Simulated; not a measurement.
Input:

AlN:
```xyz
2
Lattice="0.0000 2.1711 2.1711 2.1711 0.0000 2.1711 2.1711 2.1711 0.0000" Properties=species:S:1:pos:R:3 pbc="T T T"
Al     0.0000     0.0000     0.0000
N      1.0855     1.0855     1.0855
```

This is the LDA-relaxed structure.

### Question
All from DFT-LDA with PAW potentials, unless another level is named. Predict the Poisson's ratio.

### Answer
0.25.

### Question
Give the highest zone-centre frequency (without LO–TO term).

### Answer
665 cm⁻¹.

Space group F-43m (zinc blende). The cell was relaxed with LDA under the symmetry of its start.

Potentials: the earlier of the program's two PAW sets. The files were generated under PBE; for other functionals the program regenerates the frozen cores, and for LDA and PBEsol the local potential too.
